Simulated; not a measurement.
How far is this Al3NiW from the hull?

Method: DFT PBE, scalar-relativistic, plane waves, PAW. Settings: cutoff 420 eV, Γ-centred meshes spaced at most about 0.3 Å⁻¹, and about 0.25 Å⁻¹ or finer for metals (2π included), Gaussian smearing. Spin is collinear in cells that carry moments; the others ran without spin or lost their moments.

Energies over the elements count from the elements' standard structures at the same level, with no fitted energy shifts.

These are static total energies at zero pressure. These runs have no spin–orbit coupling, which can matter for W. The magnetic state reached may not be the lowest.


The candidate was reached from: CsPdBr3 type (Pm-3m).

```
Al Ni W
1.0
     4.82536    0.00000    0.00000
     0.00000    4.82536    0.00000
     0.00000    0.00000    4.82536
Al Ni W
3 1 1
Cartesian
  2.4127 0.0000 0.0000
  0.0000 2.4127 0.0000
  0.0000 0.0000 2.4127
  2.4127 2.4127 2.4127
  0.0000 0.0000 0.0000
```

Question: Into what would it decompose?

Answer: Its formation energy is 1.150 eV/atom. The lowest competing mixture at this composition is this:

```csv
phase,space group,source,share of atoms,ΔE_f (eV/atom)
W,-,element,0.1400,0.000
Al3Ni2,P-3m1 (No. 164),Materials Project,0.5000,-0.612
Al5W,P6_322 (No. 182),Materials Project,0.3600,-0.154
```

The mixture lies at -0.361 eV/atom, and the candidate lies at least 1.51 eV/atom above it. The candidate matches no cell in the subsets of the Crystallography Open Database and the Materials Project at hand. The margin is far too high for a likely synthesis. It has the antiperovskite type. It carries parallel moments up to 0.8 μB.
